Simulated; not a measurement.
The relaxed structure here is a generated cell of Ge2W: the first start was made by placing the elements on the sites of a structure type, and the end was not matched to a known phase here, so it may be hypothetical.

One stationary structure of Ge₂W. Space group I4/mcm (No. 140), AFLOW prototype A2B_tI12_140_h_a (C16, as in Al2Cu). Computed with r2SCAN (plane waves to 500 eV, PAW, scalar-relativistic).

```xyz
6
Lattice="-3.0814 3.0814 2.6261 3.0814 -3.0814 2.6261 3.0814 3.0814 -2.6261" Properties=species:S:1:pos:R:3 pbc="T T T"
Ge     0.8842     2.1971     0.0000
Ge    -0.8842     2.1971     2.6261
Ge     3.9656     0.8842     0.0000
Ge     2.1971     0.8842     2.6261
W      0.0000     0.0000     1.3130
W      0.0000     0.0000     3.9391
```

* **Volume per atom**: 16.62 Å³
* **Band gap**: no gap (metallic)
* **Density of states at the Fermi level**: about 0.18 states/eV/atom (0.05 eV Fermi–Dirac broadening, 12×12×12 k-mesh)
* **Shortest distances**: Ge–Ge 2.50 Å; W–W 2.63 Å; Ge–W 2.71 Å
* **k-mesh**: 12×12×12

Band energies at high-symmetry points (eV from the Fermi level; labels of this space group; no spin-orbit coupling), from −5 eV up to 4.1 eV:

| point | energies |
|---|---|
| Γ | -4.93 -4.52 -3.85 -3.78 -3.78 -2.74 -2.16 -1.66 -1.66 -0.93 0.05 0.76 2.86 2.86 2.96 2.96 3.26 |
| X | -4.60 -4.30 -4.13 -4.08 -3.71 -2.95 -2.18 -1.86 -1.20 -1.12 0.52 1.92 2.15 2.99 3.90 4.02 |
| M | -4.59 -4.59 -2.64 -2.24 -1.17 -0.88 0.18 0.86 0.86 1.90 1.90 3.49 3.49 |
| Z | -4.51 -4.51 -2.90 -2.47 -1.16 -0.36 0.03 0.48 1.14 1.59 1.59 2.84 2.84 |
| Z0 | -4.51 -4.51 -2.90 -2.47 -1.16 -0.36 0.03 0.48 1.14 1.59 1.59 2.84 2.84 |
| P | -3.89 -3.89 -2.92 -2.92 -2.78 -2.78 -1.99 -1.99 -0.56 -0.56 -0.29 -0.29 3.22 3.22 3.99 3.99 |
| N | -3.27 -3.27 -2.15 -2.15 -1.61 -1.61 -0.58 -0.58 1.07 1.07 1.74 1.74 3.45 3.45 |

Run without spin polarisation, so magnetic order was not tested.

The run could not lose the symmetry of its start, so the end can be a saddle point.
